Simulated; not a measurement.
Property card for two-dimensional Ti2CH2O2

Ti₂CH₂O₂:
```yaml
crystal:
  lattice:
    - [3.06901, 0.00000, 0.00000]
    - [-1.53451, 2.65784, 0.00000]
    - [0.00000, 0.00000, 40.00000]
  atoms:
    - { symbol: H, position: [0.33333, 0.66667, 0.41530] }
    - { symbol: O, position: [0.33333, 0.66667, 0.43961] }
    - { symbol: Ti, position: [0.66667, 0.33333, 0.47133] }
    - { symbol: C, position: [0.00000, 0.00000, 0.50000] }
    - { symbol: Ti, position: [0.33333, 0.66667, 0.52867] }
    - { symbol: O, position: [0.66667, 0.33333, 0.56039] }
    - { symbol: H, position: [0.66667, 0.33333, 0.58470] }
```
The layer is periodic in x and y and isolated along z.

Method: PBE in a plane-wave PAW code. Lattice and atoms are relaxed at this level; other levels are named.

Structure:

In-plane lattice: a = 3.069 Å
Distance between the outermost nuclei: 6.78 Å

Electronic structure:

- Electronic character: metallic
- Work function: 1.89 eV

Phonons:

- Highest zone-centre frequency: 3594 cm^-1
- Dynamical stability at Γ: no clearly imaginary mode

Space group P-3m1 (M2XT2 MXene (fcc sites)-type). The layer was typed in or built on a layer type; whether it exists free-standing was not checked. The cell was relaxed with PBE under the symmetry of its start. The run is not spin-polarised. Without spin polarisation and U, an open-shell compound can come out a false metal. As this level gives no gap, phonon frequencies hold no LO–TO term and depend on the k-mesh and smearing (Fermi–Dirac, 0.1 eV here).

Potentials: the later of the program's two PAW sets.
